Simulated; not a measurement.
Ga$_{2}$S$_{3}$:
Space group Imm2 (No. 44); a = 3.649 Å, b = 11.025 Å, c = 5.291 Å, α = 90.00°, β = 90.00°, γ = 90.00°

```csv
atom,site,symmetry,x,y,z
Ga,4d,m..,0.0000,0.1592,0.0081
S,4d,m..,0.0000,0.3382,0.2365
S,2a,mm2,0.0000,0.0000,0.2608
```
(The calculation used a cell of 5 atoms; values per cell refer to that cell.)

Relaxed at zero pressure with DFT-PBEsol with PAW potentials.

The volume is raised by 6 % and shape and atoms relax at that volume. What pressure results, and how do the axes share the change?

-1.6 GPa; a 1.1 %, b 1.7 %, c 3.0 %; the energy rises by 7 meV/atom.

The gap sampled on the k-mesh is 1.37 eV before. And after?

1.29 eV.

Give the new structure.


Space group Imm2 (No. 44); a = 3.6903 Å, b = 11.2180 Å, c = 5.4508 Å, α = β = γ = 90.00°

```
atom  site  symmetry       x       y       z
----  ----  --------  ------  ------  ------
Ga      4d       m..  0.0000  0.1600  0.0073
S       4d       m..  0.0000  0.3327  0.2452
S       2a       mm2  0.0000  0.0000  0.2452
```

The phase is kept; no other phase was compared at this pressure.

The workflow started from a Materials Project entry (that database holds measured and hypothetical structures alike); the Crystallography Open Database copy checked does not list it. COD files the formula under space group No. 9. Whether it is the stable phase at ambient conditions was not checked. The PBEsol relaxation kept the symmetry of its start; whether a distortion lowers the energy is not shown. Scalar-relativistic: spin–orbit coupling is off unless named, which matters more the heavier the elements.

Potentials: the later of the program's two PAW sets.
